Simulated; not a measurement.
## CaTaB: course of a relaxation

Method: DFT PBE, scalar-relativistic, plane waves, PAW. Settings: 420 eV cutoff, 12×12×12 k-mesh, Gaussian smearing of 0.10 eV, no spin polarisation.

What was changed in TaBeB: Be → Ca on all its sites, cell and atoms relaxed.

Spin–orbit coupling is left out, which can shift energies with elements as heavy as these.

Input:

```yaml
crystal:
  lattice:
    - [4.2290558305, 0.0, 0.0]
    - [-2.1145279152, 3.6624697832, 0.0]
    - [0.0, 0.0, 3.3354104522]
  atoms:
    - { symbol: Ta, position: [0.3333333333, 0.6666666667, 0.0] }
    - { symbol: Ca, position: [0.6666666667, 0.3333333333, 0.5] }
    - { symbol: B, position: [0.0, 0.0, 0.5] }
basis:
  ecutwfc: 420
kpoints:
  mp_grid: { grid: [12, 12, 12] }
hamiltonian:
  xc: pbe
scf:
  occupations: { method: gaussian, width: 0.1 }
output:
  forces: true
  stress: true
  eigenvalues: true
relax:
  adjacent_minimum: "off"
  f_tol: 0.01
  max_steps: 60
  cell: { stress_tol: 0.1 }
```

F is the free energy. Steps run on the plane waves of an earlier cell, but the last one, and at times one on the way, on a freshly chosen basis, so a repeated geometry can differ a little in energy.

Steps:

| step | F − F(1) (eV) | largest force component (eV/Å) | V (Å³/atom) | P (GPa) |
| --- | --- | --- | --- | --- |
| 1 | 0.0000 | 0.000 | 17.220 | 0.27 |
| 2 | -0.0007 | 0.000 | 17.406 | -0.59 |
| 3 | -0.0015 | 0.000 | 17.293 | -0.03 |
| 4 | -0.0016 | 0.000 | 17.293 | -0.03 |

Relaxed structure:

```cif
data_structure
_symmetry_space_group_name_H-M 'P 1'
_symmetry_Int_Tables_number 1
_cell_length_a 4.2103
_cell_length_b 4.2103
_cell_length_c 3.3793
_cell_angle_alpha 90.000
_cell_angle_beta 90.000
_cell_angle_gamma 120.000
_cell_volume 51.88
loop_
_atom_site_label
_atom_site_type_symbol
_atom_site_fract_x
_atom_site_fract_y
_atom_site_fract_z
_atom_site_occupancy
Ta1 Ta 0.33333 0.66667 0.00000 1
Ca1 Ca 0.66667 0.33333 0.50000 1
B1 B 0.00000 0.00000 0.50000 1
```

Symmetry: P-6m2, No. 187, hexagonal system. The conventional cell has a = 4.210 Å, b = 4.210 Å, c = 3.379 Å, α = 90.00°, β = 90.00°, γ = 120.00°. Ta (site symmetry -6m2) is surrounded by 6 Ca at 2.96 Å and 6 B at 2.96 Å and 2 Ta at 3.38 Å. Around Ca (site symmetry -6m2) lie 3 B at 2.43 Å. B (site symmetry -6m2) is surrounded by 3 Ca at 2.43 Å.

The run converged. The run took roughly 60 core-seconds.